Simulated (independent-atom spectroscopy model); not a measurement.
Simulated: angle-resolved photoelectron peak ratio of a uniform film on a substrate, with effective attenuation lengths from TPP-2M inelastic mean free paths (nominal band gaps) corrected for elastic scattering by the single-scattering albedo, Dirac-Hartree-Slater cross sections, magic-angle geometry in the dipole approximation. Angles are from the surface normal. Film GaAs (5.16 g/cm³) on Al₂O₃ (3.95 g/cm³), photon energy 5414.7 eV, peaks As 2p3/2 (film) and Al 1s (substrate).

Attenuation lengths: 6.32 nm for the film peak in the film, 5.99 nm for the substrate peak in the film and 6.94 nm in the substrate.

Problem. The model is R = R∞·[1 − exp(−d/(L_f cos θ))]/exp(−d/(L_s cos θ)), with L_f and L_s the lengths of the film and substrate peaks in the film, and R∞ = 0.6126 the ratio of the two bulk signals. How thick is the film?

| emission angle (°) | film/substrate ratio |
| --- | --- |
| 0 | 0.129 |
| 10 | 0.132 |
| 20 | 0.139 |
| 30 | 0.152 |
| 40 | 0.175 |
| 45 | 0.192 |
| 50 | 0.214 |
| 55 | 0.245 |

Solution. d = 1.2 nm. At normal emission 1 − exp(−d/L_f) = 0.173 and exp(−d/L_s) = 0.819, which gives R ≈ 0.129.
